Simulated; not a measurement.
A generated cell, not matched to a known phase here, of Ba3CaF8: Cm (No. 8), mS24; a = 13.0389 Å, b = 7.8541 Å, c = 4.5675 Å, α = γ = 90.00°, β = 93.02°. All values below come from PBEsol (plane waves to 420 eV, PAW, scalar-relativistic). Element references, the lowest calculated here: Ca (Fm-3m), Ba (Im-3m), F (R-3m, a generated molecular cell); gases are represented by their molecular solids.

Total energies (eV/atom, σ → 0; comparable only within this code, potentials and settings):

```csv
phase,E (eV/atom)
Ba3CaF8 (Cm),-2150.594
Ca (Fm-3m),-1793.732
Ba (Im-3m),-5862.610
F (R-3m),-797.657
CaF2 (Fm-3m),-1133.629
BaF2 (Fm-3m),-2489.873
```

### Question
What is the formation energy of this Cm form of Ba3CaF8 from the elements?

### Answer
E_f = -2150.594 − [3 × (-5862.610) + 1 × (-1793.732) + 8 × (-797.657)] / 12 = -3.69 eV/atom (-44.3 eV per formula unit).

### Question
How does this cell stand against the other phases calculated?

### Answer
It lies 0.22 eV/atom above their hull: Ba3CaF8 → 3 BaF2 + CaF2 (CaF2 Fm-3m, BaF2 Fm-3m) releases that much. A lower structure of this composition may exist.

This is the hull of the energies calculated here, no anion corrections; phases that were not calculated are missing from it. Values are rounded to 0.01 eV/atom. Not shown to be the ambient phase of their composition (a lower form may be missing, and a cell relaxed within its start's symmetry can be a saddle point): Ba3CaF8 (Cm). The compounds carry no spin polarisation.
